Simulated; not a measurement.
MgSe (zinc blende, F-43m), PBEsol (plane waves, PAW). The conduction-band minimum lies at Γ, with 1 equivalent valley. Second derivatives d²E/dk² of the lowest band at one valley (eV·Å²), along Cartesian directions:

| direction | d²E/dk² |
|---|---|
| [100] | 41.41 |
| [010] | 41.41 |
| [001] | 41.41 |
| [110] | 41.39 |
| [101] | 41.39 |
| [011] | 41.39 |

Question: Find the principal effective masses, the density-of-states mass and the conductivity mass.

Answer: Off-diagonal terms follow from H_xy = H[110] − (H_xx + H_yy)/2, and m*/mₑ = 7.620 eV·Å² over each eigenvalue: 0.18, 0.18, 0.18. One valley's DOS mass (m₁m₂m₃)^(1/3) = 0.18, conductivity mass 3/(Σ 1/mᵢ) = 0.18 mₑ.

Question: What effective density of states Nc follows at 300 K for parabolic valleys?

Answer: Nc = 2.509e19 × 1 × (0.18)^(3/2) ≈ 1.9e18 cm⁻³.

The cell is a constructed one: a structure type filled with these elements; the Crystallography Open Database copy checked does not list it. COD files the formula under space group No. 225, so this cell is another polymorph or a model. Whether it is the stable phase at ambient conditions was not checked. The cell was relaxed with PBEsol under the symmetry of its start; whether a distortion lowers the energy is not shown. Scalar-relativistic: spin–orbit coupling is off unless named, which matters more the heavier the elements.

Potentials: the later of the program's two PAW sets.

Edges and masses are those of Kohn–Sham bands, whose gap is no quasiparticle gap.
